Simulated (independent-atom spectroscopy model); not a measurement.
Calculated thin-foil intensities (RBEB ionisation, xraylib yields and rates) for an ideal detector. Only a fixed set of main lines is modelled (Kα, Kβ; from Sc Lℓ, Lη, Lα, Lβ1-4,6,15, Lγ1-3; from Gd Mα and Mβ, which are rough), and Siegbahn partners within 80 eV are merged at their weighted mean. Lines under 0.5 % are left out. Conditions: 60 keV beam, spectrum up to 40 keV.

Question: Every element of the compound shows at least one peak. Which elements are present, and in what ratio?

```csv
energy (keV),relative intensity
0.743,3.3
0.760,0.84
0.851,44.5
0.868,12.2
0.940,2.4
2.905,3.6
3.112,1.1
3.286,97.5
3.487,38.0
3.559,9.7
3.608,0.72
3.714,10.7
3.922,4.3
4.160,1.9
4.993,4.1
5.589,1.1
5.633,100.0
6.196,6.4
6.206,43.4
6.317,9.4
6.370,0.94
6.587,16.7
7.183,7.5
7.472,35.8
7.482,3.8
8.265,4.8
24.002,4.6
24.210,8.6
27.263,2.4
39.522,0.79
```

In this model the signal per atom, relative to the largest, is 1.00 for the peak at 0.851, 0.974 for the peak at 3.286, 0.817 for the peak at 5.633.

Answer: Sm₁₁In₉Ni₄. Assignments: 0.743 Ni Lℓ, 0.760 Ni Lη, 0.851 Ni Lα1,2, 0.868 Ni Lβ1, 0.940 Ni Lβ3,4, 2.905 In Lℓ, 3.112 In Lη, 3.286 In Lα1,2, 3.487 In Lβ1, 3.559 In Lβ3,4, 3.608 In Lβ6, 3.714 In Lβ2,15, 3.922 In Lγ1, 4.160 In Lγ2,3, 4.993 Sm Lℓ, 5.589 Sm Lη, 5.633 Sm Lα1,2, 6.196 Sm Lβ4, 6.206 Sm Lβ1, 6.317 Sm Lβ3, 6.370 Sm Lβ6, 6.587 Sm Lβ2,15, 7.183 Sm Lγ1, 7.472 Ni Kα1,2, 7.482 Sm Lγ2,3, 8.265 Ni Kβ1,3, 24.002 In Kα2, 24.210 In Kα1, 27.263 In Kβ1,3, 39.522 Sm Kα2. Intensity over signal per atom gives Ni 44.5/1.00 ≈ 44, In 97.5/0.974 ≈ 100, Sm 100.0/0.817 ≈ 120, in the ratio 4 : 9 : 11.
